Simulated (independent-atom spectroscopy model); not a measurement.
Calculated for a thin film: kinematic factor at the mean atomic weight, Rutherford cross section in the laboratory frame with L'Ecuyer screening, area = atoms × cross section. Energy loss, isotope splitting and nuclear resonances are left out, resolution is ideal, and atoms about as light as the ion give no peak. Conditions: 0.1 MeV ¹H ions, scattering angle 170°.

Problem. Which composition gives this spectrum?

| energy (keV) | relative intensity |
| --- | --- |
| 94.4 | 47.0 |
| 96.3 | 100.0 |
| 97.4 | 86.9 |

In this model the signal per atom, relative to the largest, is 0.271 for the peak at 94.4, 0.575 for the peak at 96.3, 1.00 for the peak at 97.4.

A. Sm₂Ga₁₂Pd
B. SmGaPd₂
C. SmGa₂Pd₂
D. SmGa₃Pd

Solution. C. Assignments: 94.4 Ga, 96.3 Pd, 97.4 Sm. Intensity over signal per atom gives Ga 47.0/0.271 ≈ 170, Pd 100.0/0.575 ≈ 170, Sm 86.9/1.00 ≈ 87, in the ratio 2 : 2 : 1.
